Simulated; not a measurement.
Question: Name crystals whose computed values (DFT-LDA with PAW potentials) fall in these windows: ε∞ 2.7 to 3.4; B₀ by P(V) fit (GPa) 64 to 85; HSE06 gap (eV) 4.8 to 6.4.

Answer: 

| crystal | ε∞ | B₀ by P(V) fit (GPa) | HSE06 gap (eV) |
|---|---|---|---|
| AlTlF4, P4/mmm (Al on 1a, Tl on 1d, F on 2g, F on 2f) | 2.92 | 74.2 | 5.39 |
Others may fit too.

Standing as an ambient phase not checked: AlTlF4, P4/mmm (Al on 1a, Tl on 1d, F on 2g, F on 2f). Weakly bound layers, chains or molecules computed without a dispersion correction, so cells and soft constants are ill determined: AlTlF4, P4/mmm (Al on 1a, Tl on 1d, F on 2g, F on 2f). The cell was relaxed under the symmetry of its start. Scalar-relativistic: spin–orbit coupling is off unless named, which matters more the heavier the elements.

Potentials: the later of the program's two PAW sets.
